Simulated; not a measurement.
Unnamed-code input:

Unnamed-code input:
```yaml
crystal:
  lattice:
    - [0.0, 9.1438472629, 7.214056947]
    - [3.0544849487, 0.0, 7.214056947]
    - [3.0544849487, 9.1438472629, 0.0]
  atoms:
    - { symbol: La, position: [0.4744271099, 0.14011047, 0.36278044] }
    - { symbol: La, position: [0.14011047, 0.4744271099, 0.0226819802] }
    - { symbol: La, position: [0.2273180198, 0.88721956, 0.10988953] }
    - { symbol: La, position: [0.88721956, 0.2273180198, 0.7755728901] }
    - { symbol: La, position: [0.5513725889, 0.5513725889, 0.4486274111] }
    - { symbol: La, position: [0.8013725889, 0.8013725889, 0.6986274111] }
    - { symbol: Ge, position: [0.4577320734, 0.8182963129, 0.2178626674] }
    - { symbol: Ge, position: [0.8182963129, 0.4577320734, 0.5061089463] }
    - { symbol: Ge, position: [0.7438910537, 0.0321373326, 0.4317036871] }
    - { symbol: Ge, position: [0.0321373326, 0.7438910537, 0.7922679266] }
    - { symbol: Ge, position: [0.6115417579, 0.3149367239, 0.7397414203] }
    - { symbol: Ge, position: [0.3149367239, 0.6115417579, 0.3337800979] }
    - { symbol: Ge, position: [0.9162199021, 0.5102585797, 0.9350632761] }
    - { symbol: Ge, position: [0.5102585797, 0.9162199021, 0.6384582421] }
    - { symbol: Ge, position: [0.9899429632, 0.9899429632, 0.0100570368] }
    - { symbol: Ge, position: [0.2399429632, 0.2399429632, 0.2600570368] }
kpoints:
  mp_grid: { grid: [8, 8, 8] }
basis: { xc_grid: 2 }
hamiltonian:
  xc: pbe
  pseudopotentials: { kind: paw }
scf:
  occupations: { method: gaussian, width: 0.05 }
relax:
  f_tol: 0.01
  max_steps: 60
  cell: { stress_tol: 0.008 }
output: { eigenvalues: true }
```

Output (shortened):

```
Relaxation: its limit of steps is 60 (relax.max_steps)
Pseudopotentials: kind: paw
Pseudopotential: La, paw, valence charge 11
Pseudopotential: Ge, paw, valence charge 14
Functional definition: PBE
Crystal: 16 atoms, lattice volume = 402.974 Å³
Basis set: ecut = 420 eV, 7881 PW (Γ), exchange–correlation on 160×108×144 points (8 copies of the dense FFT grid, shifted against one another)
Bands: 124, of which v1, the nominal top of the filled ones, is band 103 counted from 1 (102 counted from 0)
Symmetry: 4 space group operations
Space group: Fdd2 (ITA 43), of the structure as read, at distance tolerance 7.4e-5 Å
k-points: 95 of 512 (time reversal used)
Initial wavefunctions: pseudopotential atomic-orbital guess
Eigensolver: davidson
Functional: x = pbe(κ = 0.804, μ = 0.2195149727645171), c = pbe(β = 0.06672455060314922)
all-band conjugate gradients solve this SCF's bands
SCF 1 converged in 9 iterations: F = -80462.790791 eV  dr2 = 2.08e-8
relax step   1: F+E_penalty+E_count = -80462.79079127 eV  Δ(F+E_penalty+E_count) = +0.000e0 eV  max|allowed force component| = 7.072e-3 eV/Å  Δτ_max = 0.0000 Å  P = +0.001 GPa  Ω = 402.974 Å³  (9 SCF iters, dr2 threshold 1.00e-7 eV, accepted)
density extrapolation: transplant  |δρ|_rms = 2.546e-2 e/Å³  SAD shift = 1.272e-2 e/Å³
Crystal: 16 atoms, lattice volume = 402.993 Å³
Basis set: ecut = 420 eV, 7873 PW (Γ), exchange–correlation on 160×108×144 points (8 copies of the dense FFT grid, shifted against one another)
Initial density: handed on by an earlier stage of this run
Initial wavefunctions: those handed on with the density
SCF 2 converged in 7 iterations: F = -80462.790837 eV  dr2 = 8.26e-10
relax step   2: F+E_penalty+E_count = -80462.79083676 eV  Δ(F+E_penalty+E_count) = -4.548e-5 eV  max|allowed force component| = 3.166e-3 eV/Å  Δτ_max = 0.0022 Å  P = -0.001 GPa  Ω = 402.993 Å³  energy of the carried Pulay correction = -2.442e-6 eV  (7 SCF …
density extrapolation: transplant  |δρ|_rms = 2.546e-2 e/Å³  SAD shift = 4.727e-3 e/Å³
Crystal: 16 atoms, lattice volume = 402.989 Å³
SCF 3 converged in 7 iterations: F = -80462.790856 eV  dr2 = 1.21e-10
relax step   3: F+E_penalty+E_count = -80462.79085614 eV  Δ(F+E_penalty+E_count) = -1.939e-5 eV  max|allowed force component| = 5.093e-4 eV/Å  Δτ_max = 0.0010 Å  P =  0.000 GPa  Ω = 402.989 Å³  energy of the carried Pulay correction = -1.853e-6 eV  (7 SCF …
Crystal: 16 atoms, lattice volume = 402.989 Å³
Initial wavefunctions: pseudopotential atomic-orbital guess (no wavefunctions were taken with the density)
SCF 4 converged in 5 iterations: F = -80462.790856 eV  dr2 = 1.06e-12
relax step   4: F+E_penalty+E_count = -80462.79085600 eV  Δ(F+E_penalty+E_count) = +1.379e-7 eV  max|allowed force component| = 5.094e-4 eV/Å  Δτ_max = 0.0000 Å  P =  0.000 GPa  Ω = 402.989 Å³  stress off target by 9.99e-4 GPa  SCF on the basis re-selected at …
SCF converged after 5 iterations
Stability not checked: this state was not tested for a lower state beside it, because too few of the mixer's solves of this state at the end of the SCF gave a …
Free energy (F): -80462.790856 eV
Harris-Foulkes:  -80462.790856 eV  (|F-HF|=1.46e-11)
Internal energy: -80462.778638 eV  (E = F + TS)
E sigma→0 (E₀):  -80462.784747 eV
Entropy (-TS):   -0.012218 eV (-0.764 meV/atom)
Fermi energy:    11.042416 eV
--- Per-component energies (eV) ---
  E_band       = -1363.606275
  E_kinetic    = 2265.653085
  E_local      = -26518.637182  (includes V_loc(G=0)·N_el)
  E_nonlocal   = 4745.429438
  E_hartree    = 11586.492579
  E_xc         = -1595.647658
  E_vxc        = -1536.599483  (∫ρ·V_xc dr)
  E_paw        = -52686.694856  (= ΣΔE_a)
  E_vpaw       = -3492.440268  (= ΣTr[D̂ρ^β])
  E_aug_tail   = 0.002852  (compensation charges beyond the density's cutoff)
  E_ewald      = -18259.376896
  E_smearing   = -0.012218  (= −TS)
  E_closure    = 0.000000  (closes the sum)
  Σ components = -80462.790856   (vs F -80462.790856, Δ=0.00e0)
--- Forces (eV/Å), atoms counted from 1 ---
  atom   1  La     0.00014495     0.00001189     0.00040206
  atom   2  La    -0.00014495    -0.00001189     0.00040206
  atom   3  La    -0.00014495     0.00001189     0.00040206
  atom   4  La     0.00014495    -0.00001189     0.00040206
  atom   5  La     0.00000000     0.00000000    -0.00026471
  atom   6  La     0.00000000     0.00000000    -0.00026471
  atom   7  Ge     0.00036101    -0.00033170    -0.00050940
  atom   8  Ge    -0.00036101     0.00033170    -0.00050940
  atom   9  Ge    -0.00036101    -0.00033170    -0.00050940
  atom  10  Ge     0.00036101     0.00033170    -0.00050940
  atom  11  Ge     0.00025707     0.00007311     0.00044282
  atom  12  Ge    -0.00025707    -0.00007311     0.00044282
  atom  13  Ge    -0.00025707     0.00007311     0.00044282
  atom  14  Ge     0.00025707    -0.00007311     0.00044282
  atom  15  Ge     0.00000000     0.00000000    -0.00040617
  atom  16  Ge     0.00000000     0.00000000    -0.00040617
  max |Σ_I F_I| component: 1.36e-7 eV/Å
--- Stress (GPa, compression-positive) ---
        0.000323       0.000000       0.000000
        0.000000       0.000081       0.000000
        0.000000       0.000000      -0.000999
  P = ⅓ Tr σ = -0.0002 GPa (-0.002 kbar)
  The stress holds the Pulay correction. Without it, at fixed plane waves, as pw.x and ABINIT print it: P = -0.0172 GPa
  The stress includes an estimate of the error left by incomplete SCF convergence (largest component 0.0000 GPa).
--- Band table (eV; the first three rows and the last of 95) ---
  k-point 0: bands = ["-21.5790", "-21.5536", "-21.5444", "-21.5412", "-21.5337", "-21.5284", "-13.3878", "-13.3821", "-13.3786", "-13.3682", "-13.3665", "-13.3600", "-13.3545", "-13.3520", "-13.2881", "-13.2847", "-13.2827", "-13.2812", "-13.2805", …
  k-point 1: bands = ["-21.5771", "-21.5543", "-21.5442", "-21.5407", "-21.5345", "-21.5293", "-13.3875", "-13.3821", "-13.3786", "-13.3693", "-13.3659", "-13.3596", "-13.3546", "-13.3520", "-13.2879", "-13.2840", "-13.2829", "-13.2812", "-13.2802", …
  k-point 2: bands = ["-21.5718", "-21.5555", "-21.5447", "-21.5396", "-21.5362", "-21.5317", "-13.3868", "-13.3820", "-13.3788", "-13.3712", "-13.3652", "-13.3587", "-13.3549", "-13.3520", "-13.2873", "-13.2835", "-13.2825", "-13.2810", "-13.2795", …
  k-point 94: bands = ["-21.5612", "-21.5612", "-21.5426", "-21.5426", "-21.5364", "-21.5364", "-13.3810", "-13.3810", "-13.3806", "-13.3806", "-13.3612", "-13.3612", "-13.3538", "-13.3538", "-13.2820", "-13.2820", "-13.2800", "-13.2800", "-13.2735", …
  band table: 124 of 124 bands, residual norms ≤ 1.0e-3 eV
--- Relaxed structure (3 steps of the walk, 3 accepted, 1 SCFs on fresh bases) ---
  F+E_penalty+E_count = -80462.79085600 eV   max|allowed force component| = 5.094e-4 eV/Å   (the final SCF, on the basis selected at the relaxed cell)
to start a new deck from the relaxed geometry:
  cell:  # Å, volume = 402.9891 Å³
    - [-1.682344421192819e-19, 9.143617696299309, 7.2119455723622305]
    - [3.0555740153346043, 0.0, 7.2119455723622305]
    - [3.0555740153346043, 9.143617696299309, 0.0]
  atoms:
    - { symbol: La, position: [0.4742634692414525, 0.14015739078619588, 0.36298165538832594] }
    - { symbol: La, position: [0.14015739078619593, 0.47426346924145246, 0.022597484584025884] }
    - { symbol: La, position: [0.227402515415974, 0.8870183446116742, 0.10984260921380429] }
    - { symbol: La, position: [0.887018344611674, 0.22740251541597423, 0.7757365307585475] }
    - { symbol: La, position: [0.5513704486408211, 0.5513704486408211, 0.4486295513591789] }
    - { symbol: La, position: [0.8013704486408212, 0.801370448640821, 0.6986295513591789] }
    - { symbol: Ge, position: [0.4575232060931832, 0.8185685502578101, 0.21803798180202738] }
    - { symbol: Ge, position: [0.81856855025781, 0.4575232060931833, 0.5058702618469796] }
    - { symbol: Ge, position: [0.7441297381530205, 0.03196201819797262, 0.4314314497421902] }
    - { symbol: Ge, position: [0.03196201819797262, 0.7441297381530205, 0.7924767939068169] }
    - { symbol: Ge, position: [0.6117587287764799, 0.31474087674042633, 0.7396260536509778] }
    - { symbol: Ge, position: [0.3147408767404264, 0.6117587287764799, 0.3338743408321165] }
    - { symbol: Ge, position: [0.9161256591678838, 0.5103739463490223, 0.9352591232595737] }
    - { symbol: Ge, position: [0.5103739463490223, 0.9161256591678838, 0.6382412712235206] }
    - { symbol: Ge, position: [0.9899773295136308, 0.989977329513631, 0.010022670486368956] }
    - { symbol: Ge, position: [0.23997732951363096, 0.23997732951363096, 0.26002267048636907] }
```

Cost: around 60 core-minutes (rough) on shared cores.

The first step of the workflow began from a Materials Project structure, measured or hypothetical; the Crystallography Open Database copy checked does not list it. Its standing as an ambient phase is unchecked. The PBE relaxation kept the symmetry of its start; whether a distortion lowers the energy is not shown. Scalar-relativistic: spin–orbit coupling is off unless named, which matters more the heavier the elements.

Potentials: the later of the program's two PAW sets.

The unnamed code is a plane-wave DFT program.
